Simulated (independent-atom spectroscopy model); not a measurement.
**ThB₂Ru₃: neutron scattering length density**

Material: ThB₂Ru₃, density 11.381 g/cm³ (from a cell in the Crystallography Open Database). Computed from tabulated neutron scattering lengths and cross sections; absorption goes as the wavelength, and magnetic scattering is left out.

Input settings:

```yaml
task: "neutron"
elements: ["Th", "B", "Ru"]
counts: [1, 2, 3]
density: 11.381   # g/cm^3
wavelength: 10.0   # A
hydrogen: "none present"
```

Wavelength 10 Å.

```
Scattering length density                                : 5.17 × 10⁻⁶ Å⁻²
Absorption coefficient                                   : 106 cm⁻¹
Incoherent coefficient                                   : 0.0566 cm⁻¹
N × coherent cross section (no crystal structure)        : 0.481 cm⁻¹
1/e length, absorption and incoherent                    : 0.0943 mm
X-ray scattering length density at Cu Kα (rₑNΣf₁, Henke) : 79.4 × 10⁻⁶ Å⁻²
```
